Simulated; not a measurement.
Here is the system:

CuI:
```cif
data_CuI
_chemical_formula_sum 'I1 Cu1'
_space_group_name_H-M_alt 'P 1'
_space_group_IT_number 1
_cell_length_a 4.19978
_cell_length_b 4.19978
_cell_length_c 4.19978
_cell_angle_alpha 60.000
_cell_angle_beta 60.000
_cell_angle_gamma 60.000
loop_
_space_group_symop_operation_xyz
  'x, y, z'
loop_
_atom_site_label
_atom_site_type_symbol
_atom_site_fract_x
_atom_site_fract_y
_atom_site_fract_z
_atom_site_occupancy
I1 I 0.75000 0.75000 0.75000 1
Cu1 Cu 0.00000 0.00000 0.00000 1
```

This is the PBEsol-relaxed structure.

All from plane-wave PAW PBEsol, unless another level is named. Give the largest static χ(2) component.

11 pm/V.

And the Born charges (a third of the trace)?

I -1.00, Cu +1.00 e.

What about the electronic dielectric constant ε∞ (DFPT)?

6.70.

Space group F-43m (zinc blende). Symmetry was held in the PBEsol relaxation. No spin polarisation was allowed. Spin–orbit coupling is left out wherever it is not named.

Potentials: the later of the program's two PAW sets.
